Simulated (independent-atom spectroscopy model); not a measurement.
X-ray reflectivity of ZnSe / MgO

Calculated: specular X-ray reflectivity by Parratt recursion with Névot-Croce roughness and Henke factors; no beam divergence or background; θ is the grazing angle of incidence, not 2θ. Photon energy 17479.3 eV; layers from the top.

```
layer  density (g/cm³)  thickness (nm)  roughness of its top (nm)
 ZnSe             4.68            21.4                       0.27
  MgO             3.58       substrate                       0.98
```

(θ (°), log₁₀ R): (0.070, -0.03), (0.090, -0.04), (0.110, -0.07), (0.130, -0.20), (0.150, -0.68), (0.170, -1.35), (0.190, -1.43), (0.210, -1.66), (0.230, -2.04), (0.250, -2.18), (0.270, -2.20), (0.290, -2.37), (0.310, -2.63), (0.330, -2.76), (0.350, -2.76), (0.370, -2.85), (0.390, -3.03), (0.410, -3.18), (0.430, -3.21), (0.450, -3.24), (0.470, -3.36), (0.490, -3.50), (0.510, -3.57), (0.530, -3.59), (0.550, -3.65), (0.570, -3.76), (0.590, -3.86), (0.610, -3.90), (0.630, -3.94), (0.650, -4.01), (0.670, -4.10), (0.690, -4.16), (0.710, -4.20), (0.730, -4.25), (0.750, -4.31), (0.770, -4.38), (0.790, -4.43), (0.810, -4.48), (0.830, -4.53), (0.850, -4.59)

The reflectivity stays below one half from 0.15° on. Away from its ends the grid shows no minima deeper than 0.02 in log₁₀ R, and log₁₀ R is -4.6 at 0.85°.
